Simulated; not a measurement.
With DFT-r²SCAN with PAW potentials, TiO₂ in the orthorhombic phase (Pnma; Ti on 4c, O on 4c, O on 4c) relaxes to a = 5.841 Å, b = 3.720 Å, c = 9.043 Å. O on 4c has 2 nearest neighbours from 1.77 Å (bent). Against the elements it lies at -3.23 eV/atom, with no fitted shifts.

It is gapped at this level: 3.56 eV (indirect). HSE06 on the same cell gives 4.77 eV. Electrons at the band edge weigh 1.3, 2.0, 13 mₑ (principal values). The hole mass is 1.6, 2.6, 9.9 mₑ (principal values).

Bader charges are Ti +2.33, O -1.22 to -1.11 e.

The first step of the workflow began from a Materials Project structure, measured or hypothetical; the Crystallography Open Database files this formula in space group No. 62, but the cells were not matched. It is not the phase usual at ambient conditions (space group No. 61, 136, 141). The cell was relaxed with r²SCAN under the symmetry of its start; whether a distortion lowers the energy is not shown. No spin polarisation was allowed. The references are the lowest solids computed at this level, not always the standard phases (solids in place of the gases).

Potentials: the later of the program's two PAW sets.
